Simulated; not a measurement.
Question: Each is relaxed and computed with r²SCAN in a plane-wave PAW code. Which is the only metal?
(A) AlN, Pm-3n (Al on 6d, N on 6c)
(B) SiGe3, P-4m2 (Si on 1a, Ge on 2g, Ge on 1c)
(C) AlCo2Si2, P-3m1 (Al on 1a, Co on 2d, Si on 2d)
(D) CoO, nearly rock salt

Answer: C, AlCo2Si2, P-3m1 (Al on 1a, Co on 2d, Si on 2d). AlCo2Si2: metal; SiGe3: gap 0.56 eV (indirect); CoO: gap 0.86 eV (indirect); AlN: gap 3.01 eV (direct). Spin orders computed, not proven ground states: CoO, nearly rock salt antiferromagnetic. Typed or built starts, not in the databases checked: SiGe3, P-4m2 (Si on 1a, Ge on 2g, Ge on 1c); AlN, Pm-3n (Al on 6d, N on 6c). Not the usual ambient phase: AlN, Pm-3n (Al on 6d, N on 6c). Standing as an ambient phase not checked: AlCo2Si2, P-3m1 (Al on 1a, Co on 2d, Si on 2d). All cells were relaxed under the symmetry of their starts (and spin orders); stability against distortions was not tested throughout. Rows with no word on spin ran without spin polarisation. No Hubbard U is applied. Spin–orbit coupling is left out wherever it is not named.

Potentials: the earlier of the program's two PAW sets. The files were generated under PBE; for other functionals the program regenerates the frozen cores, and for LDA and PBEsol the local potential too.
